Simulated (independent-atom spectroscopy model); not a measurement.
**X-ray reflectivity of Ti / MgO**

Calculated: specular X-ray reflectivity by Parratt recursion with Névot-Croce roughness and Henke factors; no beam divergence or background; θ is the grazing angle of incidence, not 2θ. Photon energy 10000 eV; layers from the top.

```csv
layer,density (g/cm³),thickness (nm),roughness of its top (nm)
Ti,4.24,52.3,0.23
MgO,3.58,substrate,0.21
```

```
θ (°)  log₁₀ R
 0.07    -0.02
 0.09    -0.02
 0.11    -0.03
 0.13    -0.03
 0.15    -0.04
 0.17    -0.05
 0.19    -0.07
 0.21    -0.10
 0.23    -0.23
 0.25    -0.66
 0.27    -1.04
 0.29    -1.14
 0.31    -1.45
 0.33    -1.49
 0.35    -1.70
 0.37    -1.85
 0.39    -1.86
 0.41    -2.10
 0.43    -2.13
 0.45    -2.17
 0.47    -2.40
 0.49    -2.39
 0.51    -2.43
 0.53    -2.64
 0.55    -2.62
 0.57    -2.64
 0.59    -2.84
 0.61    -2.84
 0.63    -2.83
 0.65    -3.01
 0.67    -3.05
 0.69    -3.00
 0.71    -3.16
 0.73    -3.24
 0.75    -3.16
 0.77    -3.27
 0.79    -3.41
 0.81    -3.33
 0.83    -3.38
 0.85    -3.56
 0.87    -3.50
 0.89    -3.49
 0.91    -3.67
 0.93    -3.67
 0.95    -3.60
 0.97    -3.75
 0.99    -3.83
 1.01    -3.73
 1.03    -3.81
 1.05    -3.97
 1.07    -3.88
 1.09    -3.89
 1.11    -4.06
 1.13    -4.04
 1.15    -3.97
 1.17    -4.12
 1.19    -4.19
 1.21    -4.08
 1.23    -4.17
 1.25    -4.31
```

The reflectivity stays below one half from 0.25° on. Away from its ends the grid shows 9 minima deeper than 0.02 in log₁₀ R, and log₁₀ R is -4.3 at 1.25°. Above the critical angle this step would barely resolve the fastest fringes.
